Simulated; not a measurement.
Consider the following.

As:
```cif
data_As4
_chemical_formula_sum 'As4'
_space_group_name_H-M_alt 'P63/mmc'
_space_group_IT_number 194
_space_group_name_Hall '-P 6c 2c'
_cell_length_a 4.54639
_cell_length_b 4.54639
_cell_length_c 5.65154
_cell_angle_alpha 90.000
_cell_angle_beta 90.000
_cell_angle_gamma 120.000
loop_
_atom_site_label
_atom_site_type_symbol
_atom_site_symmetry_multiplicity
_atom_site_Wyckoff_symbol
_atom_site_fract_x
_atom_site_fract_y
_atom_site_fract_z
_atom_site_occupancy
As1 As 4 f 0.33333 0.66667 0.03189 1
```

This is the PBEsol-relaxed structure.

Question: All from PBEsol in a plane-wave PAW code, unless another level is named. Predict the electronic character.

Answer: metallic (no gap).

Question: What about the density of states at the Fermi level?

Answer: 0.31 states/eV per atom (mean over ±0.08 eV).

Space group P6_3/mmc. The cell is a constructed one: a structure type filled with these elements; neither database checked (COD, Materials Project) lists it. It is not the phase usual at ambient conditions (space group No. 166). The PBEsol relaxation kept the symmetry of its start. At this level the phase is mechanically unstable. Scalar-relativistic: spin–orbit coupling is off unless named, which matters more the heavier the elements.

Potentials: the earlier of the program's two PAW sets. The files were generated under PBE; for other functionals the program regenerates the frozen cores, and for LDA and PBEsol the local potential too.
